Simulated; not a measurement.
**From formation energies to a reaction energy: MgI**

All numbers below come from DFT PBE, scalar-relativistic, plane waves, PAW. Settings: cutoff 420 eV, Γ-centred meshes spaced at most about 0.3 Å⁻¹, and about 0.25 Å⁻¹ or finer for metals (2π included), Gaussian smearing. No spin polarisation.

Formation energies are uncorrected and refer to the elements' standard structures at the same level.

All energies are static (0 K, no zero-point motion). No dispersion correction is applied, so the spacing and binding between layers, chains or molecules are poorly described (MgI2 P-3m1). These runs have no spin–orbit coupling, which can matter for I. In MgI P-6m2 an odd number of electrons in the primitive cell allows no gap without spin; a larger cell or a magnetic state could open one. The reference form of I is held partly by dispersion forces, which this level lacks.

A trial structure of MgI (reached from: PrNd type (P-6m2); relaxed: space group P-6m2 (No. 187), a = 4.098 Å, c = 4.321 Å) has a formation energy of -0.311 eV/atom. At its composition the lowest mixture among the elements and 1 reference phase computed alike (others may be missing) consists of these:

| phase | source | ΔE_f (eV/atom) |
| --- | --- | --- |
| Mg (solid) | element | -0.002 |
| MgI2 (P-3m1) | Materials Project | -1.068 |

The lowest database cell of Mg (-0.002) lies slightly below the reference, hence the non-zero entry.

Q: Write the balanced decomposition and find its energy per atom, per formula unit and per mole of formula units.

A: Balancing Mg and I gives 2 MgI → Mg + MgI2. The left side holds 4 atoms, and the products take 1/4 (Mg) and 3/4 (MgI2) of them. The mixture therefore lies at 1/4 × (-0.002) + 3/4 × (-1.068) = -0.802 eV/atom. The reaction energy is -0.802 − (-0.311) = -0.491 eV/atom. Times 2 atoms that is -0.982 eV per MgI, and times 96.485 it is -95 kJ per mole of MgI. Decomposition is downhill, so the trial structure is unstable against this mixture.
